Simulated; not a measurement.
V2O3:
```
CELL_PARAMETERS angstrom
      2.42624     1.40079     4.77200
     -2.42624     1.40079     4.77200
      0.00000    -2.80158     4.77200
ATOMIC_POSITIONS crystal
  O  0.07432 0.42568 0.75000
  O  0.75000 0.07432 0.42568
  O  0.42568 0.75000 0.07432
  O  0.92568 0.57432 0.25000
  O  0.25000 0.92568 0.57432
  O  0.57432 0.25000 0.92568
  V  0.84034 0.84034 0.84034
  V  0.65966 0.65966 0.65966
  V  0.15966 0.15966 0.15966
  V  0.34034 0.34034 0.34034
```
Starting moments (μB, in the order of the atoms O O O O O O V V V V): 0.0 0.0 0.0 0.0 0.0 0.0 1.1 1.1 1.1 1.1.

Relaxed with PBE. Special points in fractions of this cell's reciprocal vectors: Γ (0.000, 0.000, 0.000); T (0.500, 0.500, 0.500); H2 (0.776, 0.224, 0.500); H0 (0.500, -0.224, 0.224); L (0.500, 0.000, 0.000); S0 (0.362, -0.362, 0.000); S2 (0.638, 0.000, 0.362); F (0.500, 0.000, 0.500).

Task: List the band energies nearest the Fermi level at these points for PBE in a plane-wave PAW code.

Result: In eV from the Fermi level; about four levels below and three above (degenerate sets whole), none deeper than 8.9 eV; points with the same levels are listed once.

```csv
k,below,above
Γ ↑,-0.70 -0.70 -0.58 -0.58,0.17 0.68 0.68
T ↑,-0.61 -0.61 -0.61 -0.61 -0.01 -0.01,0.19 0.19 0.19 0.19
H2 ↑,-0.85 -0.85 -0.36 -0.36,0.34 0.34 0.71 0.71
L ↑,-0.46 -0.46 -0.37 -0.37,0.23 0.23 0.45 0.45
S0 ↑,-0.89 -0.81 -0.38 -0.26,0.31 0.39 0.68
F ↑,-1.03 -0.81 -0.52 -0.14,0.14 0.25 0.71
Γ ↓,-3.60 -3.27 -3.27 -1.01,0.38 0.38 0.70
T ↓,-4.01 -4.01 -4.01 -4.01,0.47 0.47 0.88 0.88 0.88 0.88
H2 ↓,-3.77 -3.77 -0.60 -0.60,0.40 0.40 0.91 0.91
L ↓,-3.64 -3.64 -0.49 -0.49,0.68 0.68 0.87 0.87
S0 ↓,-3.98 -3.55 -0.76 -0.63,0.30 0.52 0.94
F ↓,-4.16 -3.54 -0.71 -0.51,0.22 0.44 0.83
```

Space group R-3c (corundum). Symmetry was held in the PBE relaxation. Magnetic state: ferromagnetic, chosen from 5 collinear starts compared on coarse meshes (ties went to the first, and starts can fall back to one state), not a proven ground state. No Hubbard U is applied. The compound may be a true metal, but semilocal functionals without U, or a wrong spin order, can also close a gap.

Potentials: the earlier of the program's two PAW sets.
